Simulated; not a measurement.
CaSe (rock salt, space group No. 225), a = b = c = 5.9422 Å, α = β = γ = 90.00°; the cell used has 2 atoms.

This is the HSE06-relaxed structure.

Problem. All from HSE06 in a plane-wave PAW code, unless another level is named. Estimate the Bader charges.

Solution. Ca +1.51, Se -1.51 e.

Space group Fm-3m (rock salt). The cell was relaxed with HSE06 under the symmetry of its start.

Potentials: the later of the program's two PAW sets.
